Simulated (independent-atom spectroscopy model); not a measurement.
Simulated: specular X-ray reflectivity by Parratt recursion with Névot-Croce roughness and Henke factors; no beam divergence or background; θ is the grazing angle of incidence, not 2θ. Photon energy 17479.3 eV (λ = 0.7093 Å).

Problem. A film of B₄C lies on GaAs (density 5.32 g/cm³, roughness 0.27 nm). What thickness, density and surface roughness give this curve?

```tsv
θ (°)	log₁₀ R
0.07	0.00
0.09	0.00
0.11	-0.03
0.13	-0.13
0.15	-0.52
0.17	-1.68
0.19	-1.74
0.21	-1.62
0.23	-1.93
0.25	-2.82
0.27	-2.92
0.29	-2.42
0.31	-2.48
0.33	-2.98
0.35	-4.14
0.37	-3.18
0.39	-2.94
0.41	-3.14
0.43	-3.87
0.45	-4.18
0.47	-3.48
0.49	-3.40
0.51	-3.72
0.53	-4.69
0.55	-4.22
0.57	-3.78
0.59	-3.82
0.61	-4.26
0.63	-5.17
0.65	-4.35
0.67	-4.08
0.69	-4.22
0.71	-4.80
0.73	-5.20
0.75	-4.53
0.77	-4.39
0.79	-4.61
0.81	-5.29
0.83	-5.20
0.85	-4.73
0.87	-4.69
0.89	-5.00
0.91	-5.66
0.93	-5.27
0.95	-4.95
0.97	-5.00
0.99	-5.39
1.01	-5.84
1.03	-5.39
1.05	-5.19
1.07	-5.31
1.09	-5.75
1.11	-5.93
1.13	-5.54
1.15	-5.43
1.17	-5.62
1.19	-6.05
1.21	-6.02
1.23	-5.72
1.25	-5.69
```

Solution. The curve was made with thickness 21.3 nm, density 2.25 g/cm³ and roughness 0.45 nm. In a fit the fringe spacing fixes the thickness, the fringe contrast the density (the film is lighter than the substrate, whose critical angle can dominate), and the decay at high angle the roughness. Three successive clear minima on this grid, from 1.01° to 1.19°, give λ/(2Δsin θ) ≈ 23 nm without a refraction correction.
